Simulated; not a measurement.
## Data sheet: Ti₂Cu (DFT)

Ti$_{2}$Cu:
```
CELL_PARAMETERS angstrom
     -1.44968     1.44968     5.29540
      1.44968    -1.44968     5.29540
      1.44968     1.44968    -5.29540
ATOMIC_POSITIONS crystal
  Ti 0.66151 0.66151 0.00000
  Ti 0.33849 0.33849 0.00000
  Cu 0.00000 0.00000 0.00000
```

Space group I4/mmm (No. 139), MoSi2 or CaC2 type; conventional cell a = b = 2.899 Å, c = 10.591 Å, α = β = γ = 90.00°.

Method: the unnamed program at the PBEsol level (PAW). Geometry: relaxed at this level of theory. Other levels are named where they apply.

Cell and energy:

| Item | Value |
|---|---|
| Volume per atom | 14.84 Å³ |
| Density | 5.94 g/cm³ |
| Formation energy from the elements (no fitted shifts) | -0.12 eV/atom |

Electronic structure:

| Item | Result |
|---|---|
| Electronic character | metallic (no gap) |
| Density of states at the Fermi level | 0.50 states/eV per atom (mean over ±0.08 eV) |

Mechanics:

| Item | Value |
|---|---|
| Bulk modulus (Birch–Murnaghan fit) | 136 GPa |
| Pressure derivative B′ | 4.1 |

Phonons:

| Property | Result |
|---|---|
| Highest zone-centre frequency | 294 cm⁻¹ |
| Zone-centre stability | no imaginary mode at Γ |

The first step of the workflow began from a Materials Project structure, measured or hypothetical; the Crystallography Open Database copy checked does not list it. Its standing as an ambient phase is unchecked. Symmetry was held in the PBEsol relaxation. The run is not spin-polarised. As this level gives no gap, phonon frequencies hold no LO–TO term and depend on the k-mesh and smearing (Fermi–Dirac, 0.1 eV here). Axis ratios of metals converge slowly with the k-mesh, so a and c are less sure than the volume. The references are the lowest solids computed at this level, not always the standard phases.

Potentials: the later of the program's two PAW sets.
